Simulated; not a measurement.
P2Ru in space group Pnnm (No. 58; Ru on 2a, P on 4g), plane-wave PAW PBE, all energies at zero smearing, with the estimated change up to a 700 eV cutoff added, with one set of potentials and settings (totals compare only within such a set). Cell of 6 atoms (2 Ru, 4 P): -14783.893 eV.

```csv
element,reference phase,E (eV/atom)
Ru,"P6_3/mmc, 2 atoms in the cell",-5878.6876
P,"Cmce, 4 atoms in the cell",-755.6743
```

Formation energy per atom, worked out: (-14783.893 − 2×(-5878.6876) − 4×(-755.6743))/6 = -0.637 eV/atom (-61 kJ per mol of atoms), at 0 K, without zero-point energy or fitted corrections.

The workflow started from an entry of the Crystallography Open Database (COD). Its standing as an ambient phase is unchecked. Symmetry was held in the PBE relaxation; its stability against distortions is not shown here. No spin polarisation was allowed. The references are the lowest solids computed at this level, not always the standard phases.

Potentials: the later of the program's two PAW sets.
